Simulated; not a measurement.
LiTaO₃:
```
CELL_PARAMETERS angstrom
      2.56788     1.48256     4.59858
     -2.56788     1.48256     4.59858
      0.00000    -2.96513     4.59858
ATOMIC_POSITIONS crystal
  Li 0.28265 0.28265 0.28265
  Li 0.78265 0.78265 0.78265
  Ta 0.99953 0.99953 0.99953
  Ta 0.49953 0.49953 0.49953
  O  0.61584 0.22504 0.86513
  O  0.22504 0.86513 0.61584
  O  0.86513 0.61584 0.22504
  O  0.11584 0.36513 0.72504
  O  0.72504 0.11584 0.36513
  O  0.36513 0.72504 0.11584
```

Cartesian axes are those of the cell as given.

Question: Give the high-frequency dielectric tensor and the Born effective charge tensors of the independent atoms from DFPT, plane-wave PAW r²SCAN.

Answer: 
ε∞:
```
4.61  0.00  0.00
0.00  4.61  0.00
0.00  0.00  4.66
```
Z* of atom 1 (Li), rows: field, columns: displacement, in e:
```
 1.16  -0.16   0.00
 0.16   1.16   0.00
 0.00   0.00   1.03
```
Z* of atom 3 (Ta), rows: field, columns: displacement, in e:
```
 7.18   1.43   0.00
-1.43   7.18   0.00
 0.00   0.00   7.19
```
Z* of atom 5 (O), rows: field, columns: displacement, in e:
```
-3.18   1.08  -1.51
 1.05  -2.38   0.99
-1.46   1.02  -2.74
```

Static charges for comparison (Bader): Li1 +0.91, Ta3 +3.05, O5 -1.32 e. Born charges measure polarisation by displacement and can exceed these by far.

Space group R3c. Symmetry was held in the r²SCAN relaxation; of distortions, only those at the zone centre were tested. The run is not spin-polarised. Spin–orbit coupling is left out wherever it is not named.

Potentials: the earlier of the program's two PAW sets.
